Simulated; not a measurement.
Consider the following.

Relaxed Mg$_{2}$Si (antifluorite type, space group Fm-3m):

```
CELL_PARAMETERS angstrom
      0.00000     3.16894     3.16894
      3.16894     0.00000     3.16894
      3.16894     3.16894     0.00000
ATOMIC_POSITIONS crystal
  Si 0.00000 0.00000 0.00000
  Mg 0.25000 0.25000 0.25000
  Mg 0.75000 0.75000 0.75000
```

In each cell atom 1 (Si, nearest neighbour Mg at 2.744 Å; its periodic images, 4.5 Å or more away, move with it) moves by s·(0.707, 0.707, 0.000) (along Cartesian [110]), the rest being held.

The numbers are results of r2SCAN (plane waves to 500 eV, PAW, scalar-relativistic), not measurements. k mesh 7×7×7 (Γ-centred), Fermi-Dirac smearing 0.05 eV. Energies are smeared free energies. Mg2Si was relaxed with its symmetry unable to fall. ΔE is measured from the undisplaced structure.

The scan covers s from -0.550 to 0.550 Å in 11 points.

Task: Is the energy the same for equal positive and negative displacements?

Result: Even: the same for both signs. With its periodic images moving along, the atom's site symmetry in this cell is m-3m.

Task: What is the energy change at s = 0.550 Å?

Result: 946 meV/cell.

Task: What force acts on the atom along the line at s = -0.550 Å?

Result: 3.94 eV/Å.

Task: What is the force constant k = d²E/ds² of this move at s = 0?

Result: 5.29 eV/Å².

(For displaced atoms, the force is minus the slope of the energy, and its curvature is a force constant, which sets phonon frequencies.)
